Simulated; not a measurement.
K₂S:
```cif
data_K8S4
_chemical_formula_sum 'K8 S4'
_space_group_name_H-M_alt 'Fm-3m'
_space_group_IT_number 225
_space_group_name_Hall '-F 4 2 3'
_cell_length_a 7.46211
_cell_length_b 7.46211
_cell_length_c 7.46211
_cell_angle_alpha 90.000
_cell_angle_beta 90.000
_cell_angle_gamma 90.000
loop_
_atom_site_label
_atom_site_type_symbol
_atom_site_symmetry_multiplicity
_atom_site_Wyckoff_symbol
_atom_site_fract_x
_atom_site_fract_y
_atom_site_fract_z
_atom_site_occupancy
K1 K 8 c 0.25000 0.25000 0.25000 1
S1 S 4 a 0.00000 0.00000 0.00000 1
```
(The calculation used a cell of 3 atoms; values per cell refer to that cell.)

Relaxed with PBE.

Decompose the optical modes at the zone centre into irreducible representations, and say which are infrared and Raman allowed.

Point group m-3m: Γ_opt = T1u + T2g. Infrared: T1u. Raman: T2g.

Assign frequencies (DFPT, DFT-PBE with PAW potentials; without the LO–TO term).

T2g 123, T1u 156 cm⁻¹.

The PBE relaxation kept the symmetry of its start; phonons on a q-mesh show no instability.

Potentials: the later of the program's two PAW sets.
